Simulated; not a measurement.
# TlIn3 from its elements: all-electron against pseudopotential results

```
CELL_PARAMETERS angstrom
3.36729 0.00000 0.00000
0.00000 3.36729 0.00000
0.00000 0.00000 10.07056
ATOMIC_POSITIONS crystal
Tl 0.00000 0.00000 0.00000
In 0.50000 0.50000 0.74072
In 0.00000 0.00000 0.50000
In 0.50000 0.50000 0.25928
```

The cell comes from a relaxation on PAW files under the same functional, begun from a database entry that needn't be the ground state.

Level of theory: DFT with PBE, scalar-relativistic, in the program; a Γ-centred 11×11×4 k mesh, Fermi–Dirac smearing of 0.05 eV, no spin polarisation. LAPW: all electrons, basis error target 0.5 meV/atom; PAW: frozen-core files, cutoff 420 eV; norm-conserving: pseudopotentials, cutoff 952 eV.

The elements are taken as In bct, Tl hcp, each relaxed on PAW files under the same functional and computed by the same method as the compound; zero-point and thermal terms are left out.

Spin–orbit coupling is left out, which matters for the heavy atoms. The norm-conserving files are those that the library serves for this functional.

Q: What is the formation energy by LAPW, and how far do the other methods lie from it?

A: 0.008 eV/atom; PAW 0.0 meV/atom; norm-conserving +0.2 meV/atom. The compound is unstable against these elements; other compounds of the system weren't compared.

Q: Give the LAPW value for one formula unit in kJ/mol.

A: 0.008 eV/atom × 4 atoms × 96.485 kJ/(mol·eV) = 3.1 kJ/mol, at zero temperature and without zero-point motion.

Cost: 3 timed runs behind this (inputs of 4 atoms) took 6.2 to 56 s of wall time each, on 2 threads of Arm Neoverse V2. Launch command: `dft run input.yaml --threads 2 --pin off --max-ram 6144MiB --backend cpu --events-out ev --progress --plain --runs-dir out`. The hosts were shared, so the times are rough. The program was a development build.
